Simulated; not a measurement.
Input:

Input:
```yaml
crystal:
  lattice:
    - [3.8415329748, 0.0, 0.0]
    - [-1.9207664874, 3.3268651456, 0.0]
    - [0.0, 0.0, 47.0]
  periodic: [true, true, false]
  atoms:
    - { symbol: As, position: [0.3333333333, 0.6666666667, 0.3914826634] }
    - { symbol: Ge, position: [0.6666666667, 0.3333333333, 0.4155281632] }
    - { symbol: As, position: [0.6666666667, 0.3333333333, 0.4668758692] }
    - { symbol: Sc, position: [0.0, 0.0, 0.5] }
    - { symbol: As, position: [0.3333333333, 0.6666666667, 0.5331241308] }
    - { symbol: Ge, position: [0.3333333333, 0.6666666667, 0.5844718368] }
    - { symbol: As, position: [0.6666666667, 0.3333333333, 0.6085173366] }
kpoints:
  mp_grid: { grid: [18, 18, 1] }
basis: { xc_grid: 2 }
hamiltonian:
  xc: pbe
  pseudopotentials: { kind: paw }
scf:
  occupations: { method: gaussian, width: 0.05 }
relax:
  f_tol: 0.002
  max_steps: 80
  cell: { stress_2d_tol: 0.01 }
output:
  eigenvalues: true
```

Output (shortened):

```
Pseudopotential: As, paw, valence charge 15
Pseudopotential: Ge, paw, valence charge 14
Pseudopotential: Sc, paw, valence charge 11
Functional definition: PBE
Crystal: 7 atoms, lattice volume = 600.672 Å³
Basis set: ecut = 420 eV, 11713 PW (Γ), exchange–correlation on 54×54×640 points (8 copies of the dense FFT grid, shifted against one another)
Bands: 60, of which v1, the nominal top of the filled ones, is band 50 counted from 1 (49 counted from 0)
Symmetry: 12 space group operations
Space group: P-3m1 (ITA 164), of the structure as read, at distance tolerance 8.4e-5 Å
k-points: 37 of 324
SCF 1 converged in 9 iterations: F = -30152.088262 eV  dr2 = 3.70e-10
relax step   1: F+E_penalty+E_count = -30152.08826157 eV  Δ(F+E_penalty+E_count) = +0.000e0 eV  max|allowed force component| = 1.347e-2 eV/Å  Δτ_max = 0.0000 Å  P = +0.052 N/m  Ω = 600.672 Å³  fix = [c, alpha, beta]  reactions: c +0.000 N/m  (9 SCF iters, dr2 …
Crystal: 7 atoms, lattice volume = 601.291 Å³
Basis set: ecut = 420 eV, 11725 PW (Γ), exchange–correlation on 54×54×640 points (8 copies of the dense FFT grid, shifted against one another)
SCF 2 converged in 7 iterations: F = -30152.088243 eV  dr2 = 1.02e-9
relax step   2: F+E_penalty+E_count = -30152.08824327 eV  Δ(F+E_penalty+E_count) = +1.831e-5 eV  max|allowed force component| = 1.182e-2 eV/Å  Δτ_max = 0.0051 Å  P = +0.037 N/m  Ω = 601.291 Å³  energy of the carried Pulay correction = -2.466e-5 eV  fix = [c, …
Crystal: 7 atoms, lattice volume = 601.188 Å³
SCF 3 converged in 7 iterations: F = -30152.088284 eV  dr2 = 7.16e-10
relax step   3: F+E_penalty+E_count = -30152.08828397 eV  Δ(F+E_penalty+E_count) = -4.070e-5 eV  max|allowed force component| = 2.742e-3 eV/Å  Δτ_max = 0.0035 Å  P = +0.008 N/m  Ω = 601.188 Å³  energy of the carried Pulay correction = -2.054e-5 eV  fix = [c, …
Crystal: 7 atoms, lattice volume = 601.233 Å³
SCF 4 converged in 6 iterations: F = -30152.088284 eV  dr2 = 1.53e-10
relax step   4: F+E_penalty+E_count = -30152.08828354 eV  Δ(F+E_penalty+E_count) = +4.220e-7 eV  max|allowed force component| = 1.410e-4 eV/Å  Δτ_max = 0.0003 Å  P = +0.003 N/m  Ω = 601.233 Å³  energy of the carried Pulay correction = -2.232e-5 eV  fix = [c, …
Crystal: 7 atoms, lattice volume = 601.233 Å³
SCF 5 converged in 7 iterations: F = -30152.088304 eV  dr2 = 5.46e-13
relax step   5: F+E_penalty+E_count = -30152.08830449 eV  Δ(F+E_penalty+E_count) = -2.095e-5 eV  max|allowed force component| = 1.421e-4 eV/Å  Δτ_max = 0.0000 Å  P = +0.003 N/m  Ω = 601.233 Å³  fix = [c, alpha, beta]  reactions: c +0.000 N/m  stress off …
SCF converged after 7 iterations
Free energy (F): -30152.088304 eV
Harris-Foulkes:  -30152.088304 eV  (|F-HF|=1.67e-10)
Internal energy: -30152.086726 eV  (E = F + TS)
E sigma→0 (E₀):  -30152.087515 eV
Entropy (-TS):   -0.001579 eV (-0.226 meV/atom)
Fermi energy:    -5.067799 eV
--- Per-component energies (eV) ---
  E_band       = -2807.110199
  E_kinetic    = 893.851053
  E_local      = -536948.287557  (includes V_loc(G=0)·N_el)
  E_nonlocal   = -1763.839689
  E_hartree    = 267698.448633
  E_xc         = -571.195006
  E_vxc        = -573.688597  (∫ρ·V_xc dr)
  E_paw        = -12335.023724  (= ΣΔE_a)
  E_vpaw       = 187.956638  (= ΣTr[D̂ρ^β])
  E_aug_tail   = 0.000643  (compensation charges beyond the density's cutoff)
  E_ewald      = 252873.958921
  E_smearing   = -0.001579  (= −TS)
  E_closure    = 0.000000  (closes the sum)
  Σ components = -30152.088304   (vs F -30152.088304, Δ=0.00e0)
--- Forces (eV/Å), atoms counted from 1 ---
  atom   1  As     0.00000000     0.00000000    -0.00012864
  atom   2  Ge     0.00000000     0.00000000     0.00014208
  atom   3  As     0.00000000     0.00000000    -0.00003322
  atom   4  Sc     0.00000000     0.00000000     0.00000000
  atom   5  As     0.00000000     0.00000000     0.00003322
  atom   6  Ge     0.00000000     0.00000000    -0.00014208
  atom   7  As     0.00000000     0.00000000     0.00012864
  max |Σ_I F_I| component: 9.25e-18 eV/Å
--- 2D stress c σ (N/m, compression-positive) ---
        0.002770       0.000000       0.000000
        0.000000       0.002770       0.000000
        0.000000       0.000000       0.000000
  P = ½ c Tr σ = 0.0028 N/m
--- Band table (eV; the first three rows and the last of 37) ---
  k-point 0: bands = ["-54.0404", "-40.3267", "-40.3267", "-40.3267", "-40.3267", "-40.2729", "-40.2729", "-40.2729", "-40.2729", "-40.2547", "-40.2547", "-39.7815", "-39.7813", "-39.7611", "-39.7611", "-39.7610", "-39.7610", "-39.7105", "-39.7105", …
  k-point 1: bands = ["-54.0402", "-40.3267", "-40.3267", "-40.3266", "-40.3266", "-40.2730", "-40.2730", "-40.2729", "-40.2729", "-40.2547", "-40.2547", "-39.7815", "-39.7812", "-39.7613", "-39.7613", "-39.7608", "-39.7608", "-39.7105", "-39.7104", …
  k-point 2: bands = ["-54.0398", "-40.3267", "-40.3267", "-40.3264", "-40.3264", "-40.2730", "-40.2730", "-40.2729", "-40.2729", "-40.2546", "-40.2546", "-39.7814", "-39.7811", "-39.7615", "-39.7615", "-39.7607", "-39.7607", "-39.7104", "-39.7102", …
  k-point 36: bands = ["-54.0344", "-40.3255", "-40.3255", "-40.3251", "-40.3251", "-40.2734", "-40.2734", "-40.2734", "-40.2734", "-40.2533", "-40.2533", "-39.7802", "-39.7802", "-39.7618", "-39.7618", "-39.7612", "-39.7609", "-39.7092", "-39.7087", …
  ° read free of the cell's end (the report's vacuum.weakly_bound_levels)
--- Relaxed structure (4 steps of the walk, 4 accepted, 1 SCFs on fresh bases) ---
  F+E_penalty+E_count = -30152.08830449 eV   max|allowed force component| = 1.421e-4 eV/Å   (the final SCF, on the basis selected at the relaxed cell)
  cell:  # Å, volume = 601.2328 Å³
    - [3.8433248347025897, 0.0, 3.2926091374350577e-83]
    - [-1.9216624173512948, 3.328416941848071, -1.5427128509909637e-83]
    - [4.028408202554174e-82, 1.4634830448566705e-83, 47.0]
  atoms:
    - { symbol: As, position: [0.33333333333333337, 0.6666666666666667, 0.39152447176372845] }
    - { symbol: Ge, position: [0.6666666666666665, 0.33333333333333337, 0.4155604599522897] }
    - { symbol: As, position: [0.6666666666666665, 0.33333333333333337, 0.4669240048082113] }
    - { symbol: Sc, position: [0.0, 0.0, 0.5] }
    - { symbol: As, position: [0.33333333333333337, 0.6666666666666667, 0.5330759951917887] }
    - { symbol: Ge, position: [0.33333333333333337, 0.6666666666666667, 0.5844395400477104] }
    - { symbol: As, position: [0.6666666666666665, 0.33333333333333337, 0.6084755282362715] }
```

Cost: very roughly 7 core-minutes on shared cores.

The layer was typed in or built on a layer type; whether it exists free-standing was not checked. The PBE relaxation kept the symmetry of its start; its stability against distortions is not shown here. The run is not spin-polarised. Scalar-relativistic: spin–orbit coupling is off unless named, which matters more the heavier the elements.

Potentials: the later of the program's two PAW sets.

The program is a plane-wave DFT code.
